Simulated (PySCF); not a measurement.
A molecule has these computed properties:

| Item | Result |
|---|---|
| mean static polarisability (PBE/def2-TZVPD, PySCF; gas phase, geometry PBE0-D3(BJ)/def2-SVP) | 49.3 bohr³ |
| orbital gap (r2SCAN/def2-TZVPD, PySCF; gas phase, geometry PBE0-D3(BJ)/def2-SVP) | 2.99 eV |
| highest occupied level (M06-2X/def2-TZVPD, PySCF; gas phase, geometry B3LYP-D3(BJ)/def2-SVP) | -16.95 eV |
| highest occupied level (r2SCAN/def2-TZVPD, PySCF; gas phase, geometry PBE0-D3(BJ)/def2-SVP) | -14.41 eV |
| orbital gap (M06-2X/def2-TZVPD, PySCF; gas phase, geometry B3LYP-D3(BJ)/def2-SVP) | 6.72 eV |
| mean static polarisability (r2SCAN/def2-TZVPD, PySCF; gas phase, geometry PBE0-D3(BJ)/def2-SVP) | 48.1 bohr³ |
| mean static polarisability (M06-2X/def2-TZVPD, PySCF; gas phase, geometry B3LYP-D3(BJ)/def2-SVP) | 48.5 bohr³ |
| orbital gap (PBE/def2-TZVPD, PySCF; gas phase, geometry PBE0-D3(BJ)/def2-SVP) | 2.49 eV |
| highest occupied level (PBE/def2-TZVPD, PySCF; gas phase, geometry PBE0-D3(BJ)/def2-SVP) | -14.08 eV |

Identify it.
(A) O3W (SMILES [O]=[W](=[O])=[O])
(B) BeCl2 (SMILES [Cl][Be][Cl])
(C) H2ClSi (SMILES [SiH2]Cl)
(D) ClO2W+ (SMILES [O]=[W+](=[O])[Cl])

D, ClO2W+ (SMILES [O]=[W+](=[O])[Cl]). The others differ: BeCl2 (SMILES [Cl][Be][Cl]) has orbital gap 6.95 eV (PBE/def2-TZVPD, PySCF; gas phase, geometry B3LYP-D3(BJ)/def2-TZVP) and orbital gap 7.89 eV (r2SCAN/def2-TZVPD, PySCF; gas phase, geometry B3LYP-D3(BJ)/def2-TZVP); O3W (SMILES [O]=[W](=[O])=[O]) has orbital gap 0.97 eV (PBE/def2-TZVPD, PySCF; gas phase, geometry PBE-D3(BJ)/def2-TZVP) and highest occupied level -7.78 eV (PBE/def2-TZVPD, PySCF; gas phase, geometry PBE-D3(BJ)/def2-TZVP); H2ClSi (SMILES [SiH2]Cl) has orbital gap 4.18 eV (PBE/def2-TZVPD, PySCF; gas phase, geometry B3LYP-D3(BJ)/def2-TZVP) and mean static polarisability 33.3 bohr³ (PBE/def2-TZVPD, PySCF; gas phase, geometry B3LYP-D3(BJ)/def2-TZVP).
